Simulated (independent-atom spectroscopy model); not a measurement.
Calculated for a thin film: kinematic factor at the mean atomic weight, Rutherford cross section in the laboratory frame with L'Ecuyer screening, area = atoms × cross section. Energy loss, isotope splitting and nuclear resonances are left out, resolution is ideal, and atoms about as light as the ion give no peak. Conditions: 2 MeV ⁴He ions, scattering angle 170°.

Problem. Which composition gives this spectrum?

```
energy (keV)  relative intensity
         725                12.5
        1463                38.4
        1660               100.0
```

In this model the signal per atom, relative to the largest, is 0.0416 for the peak at 725, 0.384 for the peak at 1463, 1.00 for the peak at 1660.

A. RbVO₃
B. RbV₄O₁₀
C. Rb₂V₃O₈
D. Rb₂V₄O₉

Solution. A. Assignments: 725 O, 1463 V, 1660 Rb. Intensity over signal per atom gives O 12.5/0.0416 ≈ 300, V 38.4/0.384 ≈ 100, Rb 100.0/1.00 ≈ 100, in the ratio 3 : 1 : 1.
